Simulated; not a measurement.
According to the unnamed program at the PBEsol level (PAW), RuPtN₂ in the trigonal phase (R-3m; Ru on 3b, Pt on 3a, N on 6c) relaxes to a = 2.801 Å, c = 19.169 Å. Ru has 6 nearest neighbours from 2.04 Å (octahedral); Pt has 2 nearest neighbours from 1.95 Å (linear). Against the elements it lies at 29 kJ/mol-atom, with no fitted shifts.

Electronic character: metallic (no gap). The magnetic state found is non-magnetic (starting moments vanished).

The start of the workflow was typed in or built on a structure type; neither database checked (COD, Materials Project) lists it. Its standing as an ambient phase is unchecked. Symmetry was held in the PBEsol relaxation; its stability against distortions is not shown here. The workflow began spin-polarised and lost its moments. Its formation energy is positive at this level, so the cell may be metastable or incomplete. The references are the lowest solids computed at this level, not always the standard phases (solids in place of the gases). Scalar-relativistic: spin–orbit coupling is off unless named, which matters more the heavier the elements.

Potentials: the earlier of the program's two PAW sets. The files were generated under PBE; for other functionals the program regenerates the frozen cores, and for LDA and PBEsol the local potential too.
